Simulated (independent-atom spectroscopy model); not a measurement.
# X-ray reflectivity of TiN / HfO₂ / Ta / SiO₂

Calculated: specular X-ray reflectivity by Parratt recursion with Névot-Croce roughness and Henke factors; no beam divergence or background; θ is the grazing angle of incidence, not 2θ. Photon energy 8047.8 eV; layers from the top.

| layer | density (g/cm³) | thickness (nm) | roughness of its top (nm) |
| --- | --- | --- | --- |
| TiN | 4.84 | 4.81 | 0.84 |
| HfO₂ | 9.35 | 55.1 | 0.92 |
| Ta | 15.96 | 7.89 | 0.47 |
| SiO₂ | 2.2 | substrate | 0.83 |

(θ (°), log₁₀ R): (0.060, -0.01), (0.070, -0.01), (0.080, -0.01), (0.090, -0.02), (0.100, -0.02), (0.110, -0.02), (0.120, -0.02), (0.130, -0.02), (0.140, -0.03), (0.150, -0.03), (0.160, -0.03), (0.170, -0.03), (0.180, -0.04), (0.190, -0.04), (0.200, -0.04), (0.210, -0.04), (0.220, -0.05), (0.230, -0.05), (0.240, -0.05), (0.250, -0.06), (0.260, -0.06), (0.270, -0.07), (0.280, -0.07), (0.290, -0.08), (0.300, -0.09), (0.310, -0.09), (0.320, -0.10), (0.330, -0.12), (0.340, -0.13), (0.350, -0.15), (0.360, -0.18), (0.370, -0.22), (0.380, -0.29), (0.390, -0.44), (0.400, -0.64), (0.410, -0.92), (0.420, -1.08), (0.430, -1.07), (0.440, -1.78), (0.450, -1.64), (0.460, -1.23), (0.470, -1.50), (0.480, -2.41), (0.490, -1.61), (0.500, -1.38), (0.510, -1.53), (0.520, -1.78), (0.530, -1.65), (0.540, -1.53), (0.550, -1.62)

The reflectivity stays below one half from 0.39° on. Away from its ends the grid shows 3 minima deeper than 0.02 in log₁₀ R, and log₁₀ R is -1.6 at 0.55°.
